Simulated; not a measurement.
AgBr (rock salt), relaxed with PBEsol (plane waves, PAW): a = 5.6743 Å, b = 5.6743 Å, c = 5.6743 Å, α = 90.00°, β = 90.00°, γ = 90.00°.

gap (eV): 0.50
ΔH_f (eV/atom): -0.27
B₀ by P(V) fit (GPa): 52.3
K_Hill (GPa): 52.3
G_Hill (GPa): 10.5
ε∞: 6.55
electron conductivity mass (mₑ): 0.18
Θ_D (K): 147

Q: The same phase is relaxed and computed with r²SCAN in the same code. What are the cell and these values now?

A: a = b = c = 5.7848 Å, α = β = γ = 90.00°.

- gap (eV) = 1.29
- ΔH_f (eV/atom) = -0.46
- B₀ by P(V) fit (GPa) = 45.4
- K_Hill (GPa) = 45.4
- G_Hill (GPa) = 10.1
- ε∞ = 5.23
- electron conductivity mass (mₑ) = 0.22
- Θ_D (K) = 146

All cells were relaxed under the symmetry of their starts (and spin orders); stability against distortions was not tested throughout. Rows with no word on spin ran without spin polarisation. Scalar-relativistic: spin–orbit coupling is off unless named, which matters more the heavier the elements.

Potentials: the later of the program's two PAW sets.

The program is a plane-wave DFT code.

Formation energies count from the lowest solids of the elements computed at the same level, not from gases.
